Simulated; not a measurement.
**Trial structures of Rb2MgCl4**

Rb2MgCl4 was placed in 8 structures, taken from a database of computed structures, borrowed from other compounds or built from prototypes, and relaxed with PBEsol and then r2SCAN+rVV10, symmetry kept. Energies are static, from a final single point; gaps are the least over its mesh and special points. Computed values for non-magnetic cells; some structures come from databases, others from prototypes and may be hypothetical.

```
                         start  ends in  volume (Å³/atom)  energy, r2SCAN+rVV10 (meV/atom)  gap, r2SCAN+rVV10 (eV)    shaken (PBEsol)
         Ti2NiS4 type (No. 12)     C2/m             26.59                               36                    5.59  returns (7 atoms)
        Cu2HgI4 type (No. 121)    I-42m             43.43                              155                    5.49  returns (7 atoms)
        Cu2HgI4 type (No. 111)    P-42m             38.60                              150                    5.32       falls 42 meV
        K2PdCl4 type (No. 123)   P4/mmm             33.06                              153                    4.27       falls 66 meV
       Bi2PbSe4 type (No. 166)     R-3m             30.90                              308                    4.09      falls 216 meV
          K2PdF4 type (No. 12)     C2/m             31.11                              134                    4.73  returns (7 atoms)
database cell I4/mmm (7 atoms)   I4/mmm             28.14                                0                    5.66  returns (7 atoms)
         Al2ZnS4 type (No. 82)      I-4             45.41                              186                    5.33  returns (7 atoms)
```
Energies count from the lowest cell; the last column tells what a randomly displaced small cell does when relaxed without symmetry, which tests only the distortions that fit it.

Of the symmetric cells the lowest is the one started from database cell I4/mmm (7 atoms), which ends in I4/mmm (No. 139), 36 meV an atom below the next (Ti2NiS4 type (No. 12)). Other structures, not tried here, could lie lower.

The falls are PBEsol's, in meV an atom on the shaken cell's own mesh; a cell that falls isn't a minimum, and its place in the table may change once it distorts.

The cells in order of energy (the first three):
- database cell I4/mmm (7 atoms): I4/mmm, 28.14 Å³ an atom. Around Rb lie 9 Cl at 3.23–3.51 Å; around Mg lie 6 Cl at 2.48–2.51 Å; around Cl lie 1 Mg at 2.51 Å and 5 Rb at 3.23–3.51 Å; around Cl lie 2 Mg at 2.48 Å and 4 Rb at 3.38 Å.
- Ti2NiS4 type (No. 12): C2/m, 26.59 Å³ an atom. Rb has 8 Cl at 3.24–3.55 Å; Mg has 6 Cl at 2.49–2.56 Å; Cl has 1 Mg at 2.49 Å and 5 Rb at 3.27–3.55 Å; Cl has 2 Mg at 2.56 Å and 3 Rb at 3.24–3.26 Å.
- K2PdF4 type (No. 12): C2/m, 31.11 Å³ an atom. Rb has 8 Cl at 3.27–3.53 Å; Mg has 4 Cl at 2.40 Å; Cl has 1 Mg at 2.40 Å and 4 Rb at 3.27–3.53 Å.

The lowest symmetric cell:
```
Rb Mg Cl
1.0
    -2.47504    2.47504    8.03940
     2.47504   -2.47504    8.03940
     2.47504    2.47504   -8.03940
Rb Mg Cl
2 1 4
Direct
  0.35691 0.35691 0.00000
  0.64309 0.64309 0.00000
  0.00000 0.00000 0.00000
  0.15593 0.15593 0.00000
  0.84407 0.84407 0.00000
  0.50000 0.00000 0.50000
  0.00000 0.50000 0.50000
```

Spin-orbit coupling is left out.

For some runs the program warns that the potential is rough where the density is thin, which bears on the empty states there.

Wall time of the runs with 7 atoms in the input: r2SCAN+rVV10 single point (8 runs), 9.6 to 85 s each; PBEsol relaxation (16 runs), 5 s to 4.6 min each; r2SCAN+rVV10 relaxation (8 runs), 22 s to 6.8 min each. They ran on 4 threads of various AMD EPYC, Arm Neoverse and Intel Xeon processors. Launch command: `dft run input.yaml --threads 4 --pin off --max-ram 4608MiB --backend cpu --events-out ev --progress --plain --runs-dir out`. Each time covers all that its run computed. The hosts were shared with other jobs. The program was a development build.
